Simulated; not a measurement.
# AuCu3-type ThTl₃

The computed numbers are results of LDA, scalar-relativistic (no spin polarisation) in a plane-wave PAW code at 420 eV, Γ-centred 8×8×8 mesh, 0.05 eV Gaussian smearing; PAW files: the program's generated set soft_2.

```
CELL_PARAMETERS angstrom
4.70003 0.00000 0.00000
0.00000 4.70003 0.00000
0.00000 0.00000 4.70003
ATOMIC_POSITIONS crystal
Th 0.00000 0.00000 0.00000
Tl 0.00000 0.50000 0.50000
Tl 0.50000 0.50000 0.00000
Tl 0.50000 0.00000 0.50000
```

The start was a prototype's sites filled with these elements; the Crystallography Open Database holds the compound in this structure.

Cell and atoms are those of this level's equilibrium.

Path: Γ–X–M–Γ–R–X | R–M, with Γ = (0.000, 0.000, 0.000), X = (0.000, 0.500, 0.000), M = (0.500, 0.500, 0.000), R = (0.500, 0.500, 0.500) in reciprocal vectors of the calculation's cell.

Question: Is it a metal or an insulator, and if it has a gap, where are the band edges on this path?

Answer: A metal: bands cross the Fermi level.

Bands as a text map, energy in eV from the Fermi level (dashes), each leg drawn with the same width:
```
  2.86 |****    ** *     ********     * *      ***   
  2.57 | ***      ******    * **       * *       ****
  2.29 |*********** *********** *       ****      ***
  2.00 | *****  *****   ***** ** ********** ******   
  1.71 |*********************************************
  1.43 |       ******   **        **************   * 
  1.14 |       **   **** *      **     *** *    *** *
  0.86 |*            ****    ***         **        **
  0.57 | ********   **   **** * *       *  *       * 
  0.29 |  *  *  ** **  *   *                         
  0.00 |---------***------*----*-*--------*----------
 -0.29 |   **      *    ** *             *        *  
 -0.57 |   **     * *   *      *       *             
 -0.86 |             ***  *     *                 ***
 -1.14 | **  *   * **   **  * *       *  *      **   
 -1.43 |***** *** *       ****   *****   *******     
 -1.71 |     *****       ***  *    * *******         
 -2.00 |          *                    **     * *    
 -2.29 |                              **       *     
 -2.57 |           *    *      *      *        *     
 -2.86 |                          *             *    
 -3.14 |            *           ** *          *      
 -3.43 |               *             *           *   
 -3.71 |       *     **             *      ***    ***
 -4.00 |    *** *                                    
 -4.29 |****                 *            *          
 -4.57 | *       *         ** *                      
 -4.86 |  *       *            *         *           
        Γ      X      M      Γ      R      XR       M
```

The calculation's cell holds 51 valence electrons, an odd number. Without magnetic order each band takes two, so one stays part-filled and the crystal must be a metal. (Only strong correlation, outside this picture, could make a Mott insulator of it.)

These numbers lack spin–orbit coupling.

Timing: the LDA single point behind this (4 atoms in its input) took 10 s of wall time on 4 threads (processor not recorded). Launch command: `dft run input.yaml --threads 4 --pin off --max-ram 4096MiB --backend cpu --events-out ev --progress --plain --runs-dir out`. The program was a development build.
